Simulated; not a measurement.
Total density of states per atom from PBE (plane waves, PAW), in 0.25 eV bins, energy from the Fermi level:

```
E (eV) | states/eV/atom
    -7.85 | ######## 0.28
    -7.60 | ######## 0.29
    -7.35 | ##################### 0.72
    -7.10 | ##################### 0.73
    -6.85 | ############# 0.46
    -6.60 | ########### 0.39
    -6.35 | ################## 0.62
    -6.10 | ################### 0.66
    -5.85 | ######### 0.32
    -5.60 | ########### 0.37
    -5.35 | ############################## 1.04
    -5.10 | ############################ 0.97
    -4.85 | #### 0.12
    -4.60 |  0.00
    -4.35 | #### 0.13
    -4.10 | ###### 0.19
    -3.85 | ######## 0.27
    -3.60 | ##### 0.18
    -3.35 | ### 0.12
    -3.10 | ## 0.08
    -2.85 | ## 0.07
    -2.60 | ### 0.10
    -2.35 | ### 0.11
    -2.10 | #### 0.14
    -1.85 | ##### 0.19
    -1.60 | ######## 0.28
    -1.35 | ####### 0.25
    -1.10 | ########### 0.38
    -0.85 | ################ 0.55
    -0.60 | ############ 0.40
    -0.35 | ######### 0.31
    -0.10 | ######## 0.27
     0.15 | ############# 0.44
     0.40 | ############## 0.50
     0.65 | ###################### 0.77
     0.90 | ##################### 0.72
     1.15 | ##################### 0.72
     1.40 | ############################ 0.95
     1.65 | ########################### 0.92
```

Problem. Which of these materials gives this?
A. Hf2CH2O2, M2XT2 MXene (fcc sites)-type layer
B. W2CH2O2, M2XT2 MXene (fcc sites)-type layer
C. Mo2H2NO2, M2XT2 MXene (hcp sites)-type layer
D. Sc2NS2, M2XT2 MXene (fcc sites)-type layer

Solution. C, Mo2H2NO2, M2XT2 MXene (hcp sites)-type layer

Space group P-3m1 (M2XT2 MXene (hcp sites)-type). The layer was typed in or built on a layer type; whether it exists free-standing was not checked. The PBE relaxation kept the symmetry of its start; whether a distortion lowers the energy is not shown. The workflow began spin-polarised and lost its moments. No Hubbard U is applied. Spin–orbit coupling is left out wherever it is not named.

Potentials: the later of the program's two PAW sets.
